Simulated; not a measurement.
GaAs:
```
CELL_PARAMETERS angstrom
      0.00000     2.87224     2.87224
      2.87224     0.00000     2.87224
      2.87224     2.87224     0.00000
ATOMIC_POSITIONS crystal
  As 0.75000 0.75000 0.75000
  Ga 0.00000 0.00000 0.00000
```

Relaxed with PBE.

Q: Give charges and volumes of the independent atoms from Bader basins, DFT-PBE with PAW potentials.

A: 

| atom | Bader charge (e) | Bader volume (Å³) |
|---|---|---|
| As1 | -0.68 | 29.5 |
| Ga2 | +0.68 | 17.9 |

Space group F-43m (zinc blende). The cell was relaxed with PBE under the symmetry of its start; phonons on a q-mesh show no instability.

Potentials: the later of the program's two PAW sets.
